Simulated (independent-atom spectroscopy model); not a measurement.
Model calculation of the angle-resolved photoelectron peak ratio of a uniform film on a substrate, with effective attenuation lengths from TPP-2M inelastic mean free paths (nominal band gaps) corrected for elastic scattering by the single-scattering albedo, Dirac-Hartree-Slater cross sections, magic-angle geometry in the dipole approximation. Angles are from the surface normal. Film ZnO (5.43 g/cm³) on GaAs (5.32 g/cm³), photon energy 1253.6 eV, peaks Zn 2p3/2 (film) and As 3p3/2 (substrate).

Attenuation lengths: 0.554 nm for the film peak in the film, 1.82 nm for the substrate peak in the film and 1.98 nm in the substrate.

Q: The model is R = R∞·[1 − exp(−d/(L_f cos θ))]/exp(−d/(L_s cos θ)), with L_f and L_s the lengths of the film and substrate peaks in the film, and R∞ = 3.794 the ratio of the two bulk signals. How thick is the film?

```csv
emission angle (°),film/substrate ratio
0,8.64
10,8.79
20,9.24
30,10.1
40,11.7
45,13.0
50,14.8
55,17.5
```

A: d = 1.6 nm. At normal emission 1 − exp(−d/L_f) = 0.944 and exp(−d/L_s) = 0.414, which gives R ≈ 8.64.
